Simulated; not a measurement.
Trial inputs on Sn3Te

The reference input for the program (plane-wave DFT with PAW):

```yaml
crystal:
  lattice:
    - [4.865622, 0.0, 0.0]
    - [0.0, 4.865622, 0.0]
    - [0.0, 0.0, 4.865622]
  atoms:
    - { symbol: Sn, position: [0.5, 0.5, 0.0] }
    - { symbol: Sn, position: [0.5, 0.0, 0.5] }
    - { symbol: Sn, position: [0.0, 0.5, 0.5] }
    - { symbol: Te, position: [0.0, 0.0, 0.0] }
basis:
  ecutwfc: 420
kpoints:
  mp_grid: { grid: [4, 4, 4] }
hamiltonian:
  xc: pbe
scf:
  occupations: { method: gaussian, width: 0.1 }
output:
  forces: true
  stress: true
  eigenvalues: true
```

Command:

```bash
dft run input.yaml --threads 1 --pin off --max-ram 1331MiB --backend cpu --events-out ev --progress --plain --runs-dir out
```

The run converges in 6 SCF iterations on 10 irreducible k-points: pressure -0.05 GPa, no gap.

These settings were drawn at random to show what each does; none of the numbers is a converged property of the crystal. Each trial's input is given as a difference from the reference's; energies are extrapolated to zero smearing where there is one, and pressure is positive in compression.

**Question.** Trial 1:

```diff
 basis:
-  ecutwfc: 420
+  ecutwfc: 330
 hamiltonian:
-  xc: pbe
+  xc: lda
```

What does the program give?

**Answer.** The run converges in 6 SCF iterations on 10 irreducible k-points: pressure -3.77 GPa, no gap. It warns that the cutoff lies under the recommended one, 420 eV for these potentials.

**Question.** Trial 2:

```diff
 scf:
-  occupations: { method: gaussian, width: 0.1 }
+  occupations: { method: none }
+  convergence: { dr2_threshold: "1e-10 eV" }
+  max_iter: 75
+accuracy: high
```

What happens?

**Answer.** The program refuses the input:

```text
Error: YAML parse error: error: line 18 column 26: unknown occupation method `none` (expected fermi_dirac | gaussian | methfessel_paxton | cold | fixed | tetrahedron | tetrahedron_uncorrected | explicit)
```

Next try, with these keys changed back:

```diff
 scf:
-  occupations: { method: none }
+  occupations: { method: gaussian, width: 0.1 }
```

The run converges in 8 SCF iterations on 10 irreducible k-points: the reference's energy to 0.01 meV per atom, pressure -0.05 GPa, no gap.

**Question.** Trial 3:

```diff
 basis:
-  ecutwfc: 420
+  ecutwfc: 260
+  xc_grid: 4
 kpoints:
-  mp_grid: { grid: [4, 4, 4] }
+  mp_grid: { kspacing: 0.99 }
 scf:
-  occupations: { method: gaussian, width: 0.1 }
+  occupations: { method: methfessel_paxton, width: 0.01 }
+  eigensolver: { kind: davidson }
+  max_iter: 60
+relax:
+  adjacent_minimum: "off"
+  f_tol: 0.009
+  max_steps: 10
+  cell: { fix: [shape] }
+magnetization:
+  spin_polarized: true
+  initial_magnetization: 2.0
```

What does the program give?

**Answer.** It warns that the cutoff lies under the recommended one, 420 eV for these potentials. The run stops unconverged after 74 SCF iterations:

```text
Error: variable-cell relaxation did not converge after 10 `relax_step` rows, as none of its last 3 fresh-basis SCF(s) at a relaxed cell met both thresholds with a finite energy. The last misses `relax.cell.stress_tol`: largest allowed force component 4.94e-25 eV/Å (`relax.f_tol` 9.00e-3 eV/Å) …
```

Next try, with these keys changed back:

```diff
-relax:
-  adjacent_minimum: "off"
-  f_tol: 0.009
-  max_steps: 10
-  cell: { fix: [shape] }
```

The run converges in 14 SCF iterations on 4 irreducible k-points: energy 339 meV per atom above the reference, pressure -1.04 GPa, no gap, cell moment 0.75 μB. It warns that the cutoff lies under the recommended one, 420 eV for these potentials; that the state wasn't tested for a lower one.

**Question.** Trial 4:

```diff
+relax:
+  adjacent_minimum: "off"
+  f_tol: 0.009
+  max_steps: 10
+  cell: {}
```

What happens?

**Answer.** The relaxation ends after 3 steps and 15 SCF iterations, 0.01 meV per atom in free energy under its start, at 28.76 Å³/atom: energy 0.03 meV per atom below the reference, pressure 0.01 GPa, no gap.

**Question.** Trial 5:

```diff
 hamiltonian:
+  dispersion: d3bj
```

How does this run end?

**Answer.** The run converges in 6 SCF iterations on 10 irreducible k-points: pressure -2.24 GPa, no gap.

**Question.** Trial 6 (volume scaled far):

```diff
 crystal:
   lattice:
-    - [4.865622, 0.0, 0.0]
-    - [0.0, 4.865622, 0.0]
-    - [0.0, 0.0, 4.865622]
+    - [2.3999311451, 0.0, 0.0]
+    - [0.0, 2.3999311451, 0.0]
+    - [0.0, 0.0, 2.3999311451]
 scf:
+  max_iter: 88
```

How does this run end?

**Answer.** The run converges in 9 SCF iterations on 10 irreducible k-points: energy 135 eV per atom above the reference, pressure 10918 GPa, no gap.

Cost: 8 of the runs behind this (inputs of 4 atoms; 1 unconverged or failed) lasted 2.2 to 24 s of wall time each (median 2.9 s), on one thread (processor not recorded). Among them: LDA single point, 2.2 s; PBE+D3(BJ) single point, 2.8 s; PBE single point (4 runs), 2.2 to 3.9 s each; PBE cell relaxation, 10 s. Each time covers all that its run computed. The program was a development build.
